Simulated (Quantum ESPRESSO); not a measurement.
Field gradients of K$_{2}$LiAlH$_{6}$ from the PAW reconstruction of the field gradient on a scalar-relativistic PBE ground state (a modified build of Quantum ESPRESSO, JTH datasets), 30 Ha, k-mesh 5×5×5 through Γ:

```yaml
crystal:
  lattice:
    - [0.00000, 3.88035, 3.88035]
    - [3.88035, 0.00000, 3.88035]
    - [3.88035, 3.88035, 0.00000]
  atoms:
    - { symbol: K, position: [0.75000, 0.75000, 0.75000] }
    - { symbol: K, position: [0.25000, 0.25000, 0.25000] }
    - { symbol: Li, position: [0.50000, 0.50000, 0.50000] }
    - { symbol: Al, position: [0.00000, 0.00000, 0.00000] }
    - { symbol: H, position: [0.77211, 0.22789, 0.22789] }
    - { symbol: H, position: [0.22789, 0.77211, 0.77211] }
    - { symbol: H, position: [0.22789, 0.77211, 0.22789] }
    - { symbol: H, position: [0.77211, 0.22789, 0.77211] }
    - { symbol: H, position: [0.22789, 0.22789, 0.77211] }
    - { symbol: H, position: [0.77211, 0.77211, 0.22789] }
```
The cell comes from the Materials Project (a computed structure). It is K2LiAlH6 in Fm-3m; whether this form has been observed was not checked. Stability against distortions was not tested. Forces on the atoms reach 0.12 eV/Å at this level.

Vzz is the sum of three terms, each taken along its main axis: the smooth valence density, the ions (nucleus and frozen core) with the augmentation charges of all other spheres, and the all-electron minus smooth density in the atom's own sphere. The split hangs on the datasets.  Cores are frozen. Against all-electron runs on small test molecules, this scheme's |Vzz| missed by −3 to +1 % on H.

```json
[
 {"site": "H (atoms 5, 6, 7, 8, 9, 10)", "smooth valence density": "0.011", "ions and other spheres": "0.050", "own sphere": "___", "Vzz (a.u.)": "___"}
]
```

### Question
Some entries are withheld; supply them.

### Answer

- H (atoms 5, 6, 7, 8, 9, 10), own sphere: 0.000
- H (atoms 5, 6, 7, 8, 9, 10), Vzz (a.u.): 0.061
